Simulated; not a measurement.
## Vibrational response of ScHg at 25 GPa

These are results of an electronic-structure code, DFT PBEsol, scalar-relativistic, plane waves, PAW, not measurements. Plane waves to 420 eV; Γ-centred k mesh 14×14×14; Fermi-Dirac smearing of 0.15 eV. No spin polarisation. Phonons by linear response, acoustic sum rule imposed.

The cell, relaxed at 25 GPa:
```
CELL_PARAMETERS angstrom
3.25854 0.00000 0.00000
0.00000 3.25854 0.00000
0.00000 0.00000 3.25854
ATOMIC_POSITIONS crystal
Sc 0.50000 0.50000 0.50000
Hg 0.00000 0.00000 0.00000
```

In a metal, frequencies and elastic constants depend on the k mesh and the smearing, soft modes and shear constants most. Spin–orbit coupling is left out, which can shift energies with elements as heavy as these. Other phases may be more stable at this pressure.

(1) Is this structure stable against zone-centre distortions?

(2) List the optical modes at Γ (i marks imaginary ones).

Results:

(1) Yes, at Γ: no optical mode is imaginary. Strains and other wave vectors aren't tested by this run.

(2)
| frequency (cm⁻¹) | degeneracy |
| --- | --- |
| 218 | 3 |

Cost: 1 run of about 1.5 core-minutes, on Arm Neoverse N1 (shared hosts).